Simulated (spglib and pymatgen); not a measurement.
Simulated powder pattern, Cu Kα1, λ = 1.54056 Å (kinematic, ideal powder, no thermal factors, no anomalous dispersion; the 14 strongest lines at most, above 1 %, up to 2θ = 90°):

```csv
2θ (°),I/Imax (%)
22.85,6.3
37.46,100
41.19,38
41.40,75
47.93,49
65.01,19
65.31,18
68.72,16
72.90,13
75.22,12
76.30,11
87.06,8.2
87.34,8.1
89.97,7.6
```

Q: Which structure gives this pattern?
A. Ni3Ge, Pm-3m (No. 221), a = b = c = 3.5303 Å, α = β = γ = 90.00°
B. TiGe2, Fddd, origin choice 1 (No. 70), a = 5.0245 Å, b = 8.6180 Å, c = 8.7592 Å, α = β = γ = 90.00°
C. TiC, Fm-3m (No. 225), a = b = c = 4.3314 Å, α = β = γ = 90.00°
D. Ge2Mo, I4/mmm (No. 139), a = b = 3.3202 Å, c = 8.1864 Å, α = β = γ = 90.00°

A: B, TiGe2, Fddd, origin choice 1 (No. 70), a = 5.0245 Å, b = 8.6180 Å, c = 8.7592 Å, α = β = γ = 90.00°

Other candidates: TiC, DFT-relaxed, Materials Project mp-631; Ge2Mo, DFT-relaxed, Materials Project mp-10201; Ni3Ge, DFT-relaxed, Materials Project mp-21008.

Coordinates from mp-567889 of the Materials Project (computed, not measured). (spglib and pymatgen; tolerance 0.01 Å.)
